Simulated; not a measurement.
La$_{3}$In (Cu3Au type, Pm-3m) under volume change, DFT-PBE with PAW potentials, scaled uniformly.

| V (Å³/atom) | E − E(relaxed) (meV/atom) | P (GPa) |
|---|---|---|
| 29.778 | 36.8 | 4.33 |
| 30.760 | (withheld) | (withheld) |
| 31.742 | (withheld) | (withheld) |
| 32.724 | 0.0 | 0.00 |
| 33.705 | 3.3 | -1.06 |
| 34.687 | 12.7 | -1.98 |
| 35.669 | 27.3 | -2.76 |

Problem. Fill in the missing entries.

Solution. 
- 31.742, E − E(relaxed) (meV/atom): 3.7
- 31.742, P (GPa): 1.23
- 30.760, E − E(relaxed) (meV/atom): 15.5
- 30.760, P (GPa): 2.66

Problem. What does a third-order Birch–Murnaghan fit give for V₀, B₀ and B′?

Solution. V₀ = 32.72 Å³/atom, B₀ = 38.1 GPa, B′ = 4.0.

The workflow started from an entry of the Crystallography Open Database (COD). Whether it is the stable phase at ambient conditions was not checked. The cell was relaxed with PBE under the symmetry of its start; its stability against distortions is not shown here. Spin–orbit coupling is left out wherever it is not named.

Potentials: the later of the program's two PAW sets.
